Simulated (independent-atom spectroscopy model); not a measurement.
Simulated ion backscattering from a thin film (Rutherford cross sections with L'Ecuyer screening, mean atomic weights, no energy loss or resonances); ideal resolution, and atoms about as light as the ion give no peak. Conditions: 2 MeV ⁴He ions, scattering angle 170°.

Q: Which composition gives this spectrum?

```csv
energy (keV),relative intensity
725,5.5
1568,9.6
1709,41.2
1781,100.0
```

In this model the signal per atom, relative to the largest, is 0.0182 for the peak at 725, 0.287 for the peak at 1568, 0.618 for the peak at 1709, 1.00 for the peak at 1781.

A. Ba₃ZnRu₂O₉
B. Ba₂Zn₃Ru₄O₁₈
C. Ba₂Zn₂Ru₂O₉
D. Ba₂Zn₃RuO₈

A: A. Assignments: 725 O, 1568 Zn, 1709 Ru, 1781 Ba. Intensity over signal per atom gives O 5.5/0.0182 ≈ 300, Zn 9.6/0.287 ≈ 33, Ru 41.2/0.618 ≈ 67, Ba 100.0/1.00 ≈ 100, in the ratio 9 : 1 : 2 : 3.
